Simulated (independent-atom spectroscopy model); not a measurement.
Angle-resolved photoemission from 1.4 nm WS₂ on SiO₂

Calculated: angle-resolved photoelectron peak ratio of a uniform film on a substrate, with effective attenuation lengths from TPP-2M inelastic mean free paths (nominal band gaps) corrected for elastic scattering by the single-scattering albedo, Dirac-Hartree-Slater cross sections, magic-angle geometry in the dipole approximation. Angles are from the surface normal. Film WS₂ (7.42 g/cm³) on SiO₂ (2.2 g/cm³), photon energy 9251.7 eV, peaks W 3p3/2 (film) and Si 1s (substrate).

Attenuation lengths: 7.98 nm for the film peak in the film, 8.43 nm for the substrate peak in the film and 15.2 nm in the substrate.

The ratio is R = R∞·[1 − exp(−d/(L_f cos θ))]/exp(−d/(L_s cos θ)), with L_f and L_s the first two lengths and R∞ = 2.076 the ratio of the bulk signals, which holds the third.

| emission angle (°) | film/substrate ratio |
| --- | --- |
| 0 | 0.394 |
| 10 | 0.401 |
| 20 | 0.422 |
| 30 | 0.461 |
| 40 | 0.528 |
| 45 | 0.577 |
| 50 | 0.642 |
| 55 | 0.731 |
